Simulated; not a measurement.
Zr3O:
```
Zr3O
1.0
    2.82928     1.63348     5.20958
   -2.82928     1.63348     5.20958
    0.00000    -3.26697     5.20958
Zr O
6 2
Direct
  0.59105   0.90895   0.25000
  0.40895   0.09105   0.75000
  0.25000   0.59105   0.90895
  0.75000   0.40895   0.09105
  0.90895   0.25000   0.59105
  0.09105   0.75000   0.40895
  0.00000   0.00000   0.00000
  0.50000   0.50000   0.50000
```

Relaxed with PBE. Special points in fractions of this cell's reciprocal vectors: Γ (0.000, 0.000, 0.000); T (0.500, 0.500, 0.500); H2 (0.768, 0.232, 0.500); H0 (0.500, -0.232, 0.232); L (0.500, 0.000, 0.000); S0 (0.366, -0.366, 0.000); S2 (0.634, 0.000, 0.366); F (0.500, 0.000, 0.500).

Task: List the band energies nearest the Fermi level at these points for DFT-PBE with PAW potentials.

Result: In eV from the Fermi level; about four levels below and three above (degenerate sets whole), none deeper than 8.9 eV; points with the same levels are listed once.

```
k                                 below                above
--  -----------------------------------  -------------------
Γ               -0.26 -0.26 -0.15 -0.15       0.17 0.42 0.42
T   -1.17 -1.17 -1.17 -1.17 -0.11 -0.11  0.33 0.33 0.33 0.33
H2              -0.94 -0.94 -0.71 -0.71  0.37 0.37 1.09 1.09
L               -0.98 -0.98 -0.58 -0.58  0.75 0.75 1.07 1.07
S0              -1.32 -0.90 -0.70 -0.42       0.31 0.45 1.06
F               -0.93 -0.79 -0.28 -0.15       0.57 0.93 1.04
```

Space group R-3c. The first step of the workflow began from a Materials Project structure, measured or hypothetical; the Crystallography Open Database files this formula in space group No. 167, but the cells were not matched. Whether it is the stable phase at ambient conditions was not checked. Symmetry was held in the PBE relaxation; its stability against distortions is not shown here. No spin polarisation was allowed. Scalar-relativistic: spin–orbit coupling is off unless named, which matters more the heavier the elements.

Potentials: the later of the program's two PAW sets.
